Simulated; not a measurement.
TiAl₂C₂ and its competing phases

Computed with DFT PBE, scalar-relativistic, plane waves, PAW. All cells share a 420 eV cutoff and Γ-centred k meshes spaced at most about 0.3 Å⁻¹ (about 0.25 or finer for metals, 2π included). No spin polarisation.

Energies over the elements count from the elements' standard structures at the same level, with no fitted energy shifts.

All energies are static (0 K, no zero-point motion). The reference form of C is held partly by dispersion forces, which this level lacks.

The competitors are the elements and 16 reference phases of this chemical system (from databases or known types, among them Al4C3, Ti2Al, Ti2AlC, Ti2C, Ti3Al, Ti3Al5, Ti3AlC, Ti3AlC2), relaxed at the same level; other known phases may be missing.

The candidate was reached from: a relaxed cell, shaken at random and relaxed again.

Space group P2_1/m (No. 11). a = 5.632 Å, b = 3.329 Å, c = 5.891 Å, α = 90.00°, β = 90.77°, γ = 90.00°
| atom | site | symmetry | x | y | z |
| --- | --- | --- | --- | --- | --- |
| Ti | 2e | m | 0.9979 | 0.7500 | 0.7837 |
| Al | 2e | m | 0.3370 | 0.2500 | 0.5792 |
| Al | 2e | m | 0.3504 | 0.7500 | 0.0881 |
| C | 2e | m | 0.7383 | 0.2500 | 0.5877 |
| C | 2e | m | 0.7309 | 0.7500 | 0.0873 |

The lowest competing mixture at this composition:

| phase | space group | source | share of atoms | ΔE_f (eV/atom) |
| --- | --- | --- | --- | --- |
| Al4C3 | R-3m (No. 166) | COD | 0.5385 | -0.089 |
| TiAl3 | I4/mmm (No. 139) | Materials Project | 0.1231 | -0.396 |
| TiC | Fm-3m (No. 225) | textbook type | 0.3385 | -0.831 |

Question: What are the hull's energy here, the candidate's formation energy and its margin?

Answer: The hull lies at -0.378 eV/atom, the weighted sum of the last column. The candidate has -0.151 eV/atom, which is 0.23 eV/atom above it. The candidate matches no cell in the subsets of the Crystallography Open Database and the Materials Project at hand. The margin is far too high for a likely synthesis.
